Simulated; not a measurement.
Each is relaxed and computed with r²SCAN (plane waves, PAW). Which is the only metal?
(A) CsGeI3, R3m (Cs on 3a, Ge on 3a, I on 9b)
(B) CeGe2Ru2, I4/mmm (Ce on 2a, Ge on 4e, Ru on 4d)
(C) SiGe, Pmma (Si on 2e, Ge on 2f)
(D) GaGeTe, R-3m (Ga on 6c, Ge on 6c, Te on 6c)

B, CeGe2Ru2, I4/mmm (Ce on 2a, Ge on 4e, Ru on 4d). CeGe2Ru2: metal; CsGeI3: gap 1.10 eV (direct); SiGe: gap 0.58 eV (indirect); GaGeTe: gap 0.60 eV (direct). The 4f shell is in the valence, and the state reached may lie above the lowest one. Spin orders computed, not proven ground states: CeGe2Ru2, I4/mmm (Ce on 2a, Ge on 4e, Ru on 4d) ferromagnetic. Typed or built starts, not in the databases checked: SiGe, Pmma (Si on 2e, Ge on 2f). Standing as an ambient phase not checked: CeGe2Ru2, I4/mmm (Ce on 2a, Ge on 4e, Ru on 4d); CsGeI3, R3m (Cs on 3a, Ge on 3a, I on 9b); GaGeTe, R-3m (Ga on 6c, Ge on 6c, Te on 6c). Weakly bound layers, chains or molecules computed without a dispersion correction, so cells and soft constants are ill determined: GaGeTe, R-3m (Ga on 6c, Ge on 6c, Te on 6c). All cells were relaxed under the symmetry of their starts (and spin orders); stability against distortions was not tested throughout. No Hubbard U is applied. Spin–orbit coupling is left out wherever it is not named.

Potentials: the later of the program's two PAW sets.
